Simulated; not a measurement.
# Two-dimensional Ta₂CH₂O₂, first-principles data

Ta2CH2O2:
```xyz
7
Lattice="3.1831 0.0000 0.0000 -1.5915 2.7566 0.0000 0.0000 0.0000 40.0000" Properties=species:S:1:pos:R:3 pbc="T T F"
H      0.0000     1.8377    16.5716
O      0.0000     1.8377    17.5404
Ta     1.5915     0.9189    18.8956
C      0.0000     0.0000    20.0000
Ta     0.0000     1.8377    21.1044
O      1.5915     0.9189    22.4596
H      1.5915     0.9189    23.4284
```
Free-standing layer in the xy plane with vacuum along z and no interaction between images.

Method: DFT-r²SCAN+D4 with PAW potentials. Lattice and atoms are relaxed at this level; other levels are named.

### Structure

```json
{
  "In-plane lattice": "a = 3.183 Å",
  "distance_between_the_outermost_nuclei": "6.86 Å"
}
```

### Electronic structure

```json
{
  "electronic_character": "metallic",
  "work_function": "2.58 eV",
  "Gap with spin–orbit coupling": "none"
}
```

### Charges

```json
{
 "bader_charges": "H +0.51, O -1.35, Ta +1.89, C -2.10 e"
}
```

Space group P-3m1 (M2XT2 MXene (fcc sites)-type). The layer was typed in or built on a layer type; whether it exists free-standing was not checked. The r²SCAN+D4 relaxation kept the symmetry of its start; whether a distortion lowers the energy is not shown. The run is not spin-polarised. Spin–orbit coupling is left out wherever it is not named.

Potentials: the later of the program's two PAW sets.
